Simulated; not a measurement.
An input:

Input:
```yaml
crystal:
  lattice:
    - [-2.4385, 3.904, 1.6185]
    - [2.4385, -3.904, 1.6185]
    - [2.4385, 3.904, -1.6185]
  atoms:
    - { symbol: C, position: [0.407892, 0.0, 0.907892] }
    - { symbol: C, position: [0.592108, 0.5, 0.592108] }
    - { symbol: C, position: [0.592108, 0.0, 0.092108] }
    - { symbol: C, position: [0.407892, 0.5, 0.407892] }
    - { symbol: C, position: [0.435605, 0.863863, 0.571742] }
    - { symbol: C, position: [0.792121, 0.863863, 0.928258] }
    - { symbol: C, position: [0.564395, 0.136137, 0.428258] }
    - { symbol: C, position: [0.207879, 0.136137, 0.071742] }
kpoints:
  mp_grid: { grid: [9, 9, 9] }
basis: { xc_grid: 2 }
hamiltonian:
  xc: pbe
  pseudopotentials: { kind: paw }
scf:
  occupations: { method: gaussian, width: 0.05 }
relax:
  f_tol: 0.02
  max_steps: 150
  cell: {}
output: { eigenvalues: true }
```

Problem. How many symmetry operations and irreducible k-points will the run report?

Solution. 8 operations, 125 of 729 k-points.

Problem. With a cutoff of 420 eV, how many plane waves at Γ?

Solution. 1213.

It took around 120 core-seconds (rough) on shared server cores.

Space group Imma. The start of the workflow was typed in or built on a structure type; neither database checked (COD, Materials Project) lists it. It is not the phase usual at ambient conditions (space group No. 194, 227). The PBE relaxation kept the symmetry of its start; its stability against distortions is not shown here.

Potentials: the later of the program's two PAW sets.

The program is a plane-wave DFT code.
